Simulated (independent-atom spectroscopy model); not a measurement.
Electron backscattering and penetration of Dy₂In

Material: Dy₂In, density 8.849 g/cm³ (from a cell in the Crystallography Open Database). Simulated by single-scattering Monte Carlo in a thick homogeneous target (6000 tracks per energy, so values carry statistical noise): Dirac partial-wave elastic cross sections of free atoms and continuous slowing down by the Joy-Luo formula, without straggling or secondary electrons. Tracks are followed down to 3 % of the beam energy or 100 eV, whichever is larger.

Beam tilt 60° from the normal.

| beam (keV) | backscatter coefficient | mean exit energy / beam energy | depth holding 99 % of tracks (nm) | median deposition depth (nm) | radius holding 90 % of exits (nm) |
| --- | --- | --- | --- | --- | --- |
| 3 | 0.58 | 0.77 | 60 | 13 | 33 |
| 10 | 0.59 | 0.81 | 350 | 85 | 190 |
| 25 | 0.62 | 0.83 | 1400 | 380 | 780 |

Run: 1.0 s of CPU time on 1 thread of Intel(R) Xeon(R) Processor @ 2.60GHz (shared host), peak memory 0.87 GiB.
